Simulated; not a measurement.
# Energy ranking of BiS structures

Computed with an electronic-structure code, DFT PBE, scalar-relativistic, plane waves, PAW. Settings: cutoff 420 eV, Γ-centred meshes spaced at most about 0.3 Å⁻¹, and about 0.25 Å⁻¹ or finer for metals (2π included), Gaussian smearing. No spin polarisation.

Formation energies are uncorrected and refer to the elements' standard structures at the same level.

All energies are static (0 K, no zero-point motion). Larger cells and other orderings weren't all tried, so the list isn't exhaustive. Spin–orbit coupling, which can matter for Bi, is left out. In Fm-3m, Pm-3m an odd number of electrons in the primitive cell allows no gap without spin; a larger cell or a magnetic state could open one. The reference form of S is held partly by dispersion forces, which this level lacks.

Invented guesses were relaxed alike, and ends that match in structure were merged. ΔE counts from the first row. Coordination counts S atoms around Bi (those within 1.25 times the shortest such distance or 1.15 times the sum of covalent radii; a plus sign parts nearer from farther groups; the shortest distance is added where it is long for a bond). The ends were matched against large subsets of the Crystallography Open Database and the Materials Project, so a missing match doesn't prove that a structure is unreported.

```json
{"#": "1", "reached from": "tenorite type (C2/c), changed on relaxing", "type and space group": "P4_2/mmc (No. 131)", "atoms": "4", "Å³/atom": "30.1", "coordination": "Bi 4", "ΔE (meV/atom)": "0", "gap on mesh (eV)": "0.00", "in databases": "no match"}
{"#": "2", "reached from": "MnSe type (Fm-3m)", "type and space group": "rock salt, Fm-3m (No. 225)", "atoms": "2", "Å³/atom": "26.4", "coordination": "Bi 6", "ΔE (meV/atom)": "98", "gap on mesh (eV)": "0.00", "in databases": "no match"}
{"#": "3", "reached from": "ZrIr type (Pm-3m)", "type and space group": "caesium chloride, Pm-3m (No. 221)", "atoms": "2", "Å³/atom": "23.0", "coordination": "Bi 8 from 3.1 Å", "ΔE (meV/atom)": "191", "gap on mesh (eV)": "0.00", "in databases": "no match"}
{"#": "4", "reached from": "CrB type (Cmcm)", "type and space group": "Cmcm (No. 63)", "atoms": "4", "Å³/atom": "26.5", "coordination": "Bi 1+2", "ΔE (meV/atom)": "229", "gap on mesh (eV)": "0.00", "in databases": "no match"}
```

The lowest: Space group P4_2/mmc (No. 131), tetragonal, a = 3.867 Å, c = 8.056 Å. Around Bi lie 4 S at 2.79 Å; S is surrounded by 4 Bi at 2.79 Å. Its energy over the elements is −0.17 eV/atom. Whether it is stable depends on the other phases of the system, which aren't compared here. An observed structure of this formula, if there is one, may be missing.

```
Bi S
1.0
     3.86719    0.00000    0.00000
     0.00000    3.86719    0.00000
     0.00000    0.00000    8.05630
Bi S
2 2
Direct
  0.00000 0.50000 0.00000
  0.50000 0.00000 0.50000
  0.50000 0.50000 0.75000
  0.50000 0.50000 0.25000
```

The second: Space group Fm-3m (No. 225), cubic, a = 5.953 Å. Bi is surrounded by 6 S at 2.98 Å; S is surrounded by 6 Bi at 2.98 Å. Counting S atoms around Bi, the first has Bi 4 and the second has Bi 6. Cells relaxed within their symmetry can be saddle points.

```xyz
2
Lattice="0.0000 2.9767 2.9767 2.9767 0.0000 2.9767 2.9767 2.9767 0.0000" Properties=species:S:1:pos:R:3 pbc="T T T"
Bi    0.0000    0.0000    0.0000
S     2.9767    2.9767    2.9767
```

Some structure types and database cells were kept out of the candidates from the start, so a known form may be missing.
